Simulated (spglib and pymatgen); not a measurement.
Cd(GaSe2)2 in I-4

Space group I-4 (No. 82); a = b = 5.8023 Å, c = 10.8457 Å, α = β = γ = 90.00°

```csv
atom,site,symmetry,x,y,z
Cd,2a,-4..,0.0000,0.0000,0.0000
Ga,2d,-4..,0.5000,0.0000,0.2500
Ga,2b,-4..,0.0000,0.0000,0.5000
Se,8g,1,0.2272,0.2375,0.3621
```

Problem. What layers does a cut along (101) meet, and what is the surface unit cell?

Solution. Surface mesh 5.802 Å × 6.800 Å, angle 115.3°, area 35.68 Å². The stacking repeats (up to a lateral shift) every 5.116 Å. Layers (atoms within 0.1 Å grouped), per mesh:

| layer | height (Å) | atoms | gap to next (Å) |
|---|---|---|---|
| 1 | 0.00 | Se | 0.51 |
| 2 | 0.51 | Ga | 0.46 |
| 3 | 0.97 | Se | 0.82 |
| 4 | 1.79 | Ga | 0.64 |
| 5 | 2.43 | Se | 0.64 |
| 6 | 3.07 | Cd | 0.69 |
| 7 | 3.76 | Se | 1.36 |

Structure: Materials Project mp-3772, relaxed with DFT. Analysis: spglib and pymatgen, 0.01 Å.
